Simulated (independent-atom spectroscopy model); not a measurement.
# X-ray reflectivity of InP / Al₂O₃ / AlN / MgO

Model calculation of the specular X-ray reflectivity by Parratt recursion with Névot-Croce roughness and Henke factors; no beam divergence or background; θ is the grazing angle of incidence, not 2θ. Photon energy 8047.8 eV; layers from the top.

```csv
layer,density (g/cm³),thickness (nm),roughness of its top (nm)
InP,4.52,39.4,0.3
Al₂O₃,3.77,7.44,0.58
AlN,3.06,2.86,0.17
MgO,3.58,substrate,0.46
```

(θ (°), log₁₀ R): (0.070, -0.02), (0.090, -0.02), (0.110, -0.03), (0.130, -0.04), (0.150, -0.04), (0.170, -0.05), (0.190, -0.06), (0.210, -0.08), (0.230, -0.09), (0.250, -0.12), (0.270, -0.18), (0.290, -0.33), (0.310, -0.71), (0.330, -0.86), (0.350, -1.14), (0.370, -1.27), (0.390, -1.39), (0.410, -1.59), (0.430, -1.61), (0.450, -1.70), (0.470, -1.97), (0.490, -1.99), (0.510, -1.89), (0.530, -2.04), (0.550, -2.42), (0.570, -2.34), (0.590, -2.15), (0.610, -2.27), (0.630, -2.68), (0.650, -2.70), (0.670, -2.44), (0.690, -2.47), (0.710, -2.80), (0.730, -3.00), (0.750, -2.74), (0.770, -2.70), (0.790, -2.94), (0.810, -3.17), (0.830, -3.00), (0.850, -2.92), (0.870, -3.10), (0.890, -3.35), (0.910, -3.20), (0.930, -3.07), (0.950, -3.21), (0.970, -3.54), (0.990, -3.49), (1.010, -3.25), (1.030, -3.26), (1.050, -3.55)

The reflectivity stays below one half from 0.29° on. Away from its ends the grid shows 7 minima deeper than 0.02 in log₁₀ R, and log₁₀ R is -3.5 at 1.05°.
